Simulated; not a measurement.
RbFeSe2O8:
```
CELL_PARAMETERS angstrom
      5.39676     0.00000     0.00000
     -2.69838     4.67373     0.00000
      0.00000     0.00000     7.93341
ATOMIC_POSITIONS crystal
  Rb 0.00000 0.00000 0.00000
  Fe 0.00000 0.00000 0.50000
  Se 0.33333 0.66667 0.72224
  Se 0.66667 0.33333 0.27776
  O  0.66667 0.33333 0.07445
  O  0.33333 0.66667 0.92555
  O  0.66641 0.83320 0.65429
  O  0.16680 0.83320 0.65429
  O  0.16680 0.33359 0.65429
  O  0.83320 0.66641 0.34571
  O  0.83320 0.16680 0.34571
  O  0.33359 0.16680 0.34571
```
The run started spin-polarised and ended ferromagnetic.

Relaxed with r²SCAN.

Task: Map the spin density (μB/Å³) on the plane through (0.000, 0.000, 0.000) spanned by u = [0, 0, 1] and v = [1, -1, 0] in lattice vectors, from DFT-r²SCAN with PAW potentials.

Result: x is the fraction of u, y of v (the angle between them is 90°; rows are the nearest grid lines); atoms in the plane: Rb at (0.00, 0.00), Fe at (0.50, 0.00), Se at (0.72, 0.33), Se at (0.28, 0.67), O at (0.07, 0.67), O at (0.93, 0.33), O at (0.65, 0.17), O at (0.35, 0.83).
```
|0000000000000000014994100000000000000000|
|0000000000000000001221000000000000000000|
|0000000000000000000000000000000000000000|
|0000000000000000000000000000000000000000|
|0000000000000000000000000000000000000000|
|0000000000000000000000000000000000000000|
|0000000000000000000000000000000000000000|
|0000000000000000000000000000000000000000|
|0000000000000000000000000000000000000000|
|0000000000000000000000000000000000000000|
|0000000000000000000000000000000000000000|
|0000000000000000000000000000000000000000|
|0000000000000000000000000000000000000000|
|0000000000000000000000000000000000000000|
|0000000000000000000000000000000000000000|
|0000000000000000000000000000000000000000|
|0000000000000000000000000000000000000000|
|0000000000000000000000000000000000000000|
|0000000000000000000000000000000000000000|
|0000000000000000000000000000000000000000|
|0000000000000000000000000000000000000000|
|0000000000000000000000000000000000000000|
|0000000000000000001221000000000000000000|
|0000000000000000014994100000000000000000|
```
Scale: ten equal steps from -0.011 (start of '0') to 8.53 (end of '9'), in the order '0123456789'; x runs from 0.000 to 1.00, y from 0.000 (bottom) to 1.00 (top). The columns straddle the Fe site itself, where the value is 11.5.

The density is the valence pseudo-density with augmentation charge, so density and ELF within about 1 Å of a nucleus are not all-electron values.

Space group P-3m1. The workflow started from a Materials Project entry (that database holds measured and hypothetical structures alike); the Crystallography Open Database copy checked does not list it. Its standing as an ambient phase is unchecked. The r²SCAN relaxation started in P321 and ended in this higher symmetry; whether a distortion lowers the energy is not shown. The final state is ferromagnetic, the only order run, not a proven ground state. The cell computed holds one magnetic atom, so no antiferromagnetic order was within reach. Other orbital occupations within this spin state were not tried. No Hubbard U is applied.

Potentials: the later of the program's two PAW sets.
